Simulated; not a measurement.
A starting guess for Mg:

```
CELL_PARAMETERS angstrom
      5.70417     0.00000     0.00000
      0.00000     5.70417     0.00000
      0.00000     0.00000     5.70417
ATOMIC_POSITIONS crystal
  Mg 0.00000 0.00000 0.00000
  Mg 0.50000 0.50000 0.50000
  Mg 0.25000 0.00000 0.50000
  Mg 0.75000 0.00000 0.50000
  Mg 0.50000 0.25000 0.00000
  Mg 0.50000 0.75000 0.00000
  Mg 0.00000 0.50000 0.25000
  Mg 0.00000 0.50000 0.75000
```

Question: What pressure does PBE in a plane-wave PAW code find here?

Answer: 0.4 GPa.

Question: Cell and atoms are relaxed under the start's symmetry. What changes?

Answer: The volume grows by 1.0 % and the energy changes by 0 meV/atom; space group Pm-3n. Structure at the end of this first relaxation, on a coarse k-mesh:
```
CELL_PARAMETERS angstrom
      5.72376     0.00000     0.00000
      0.00000     5.72376     0.00000
      0.00000     0.00000     5.72376
ATOMIC_POSITIONS crystal
  Mg 0.00000 0.00000 0.00000
  Mg 0.50000 0.50000 0.50000
  Mg 0.25000 0.00000 0.50000
  Mg 0.75000 0.00000 0.50000
  Mg 0.50000 0.25000 0.00000
  Mg 0.50000 0.75000 0.00000
  Mg 0.00000 0.50000 0.25000
  Mg 0.00000 0.50000 0.75000
```

The start of the workflow was typed in or built on a structure type; neither database checked (COD, Materials Project) lists it. It is not the phase usual at ambient conditions (space group No. 194). The PBE relaxation kept the symmetry of its start; its stability against distortions is not shown here.

Potentials: the earlier of the program's two PAW sets.
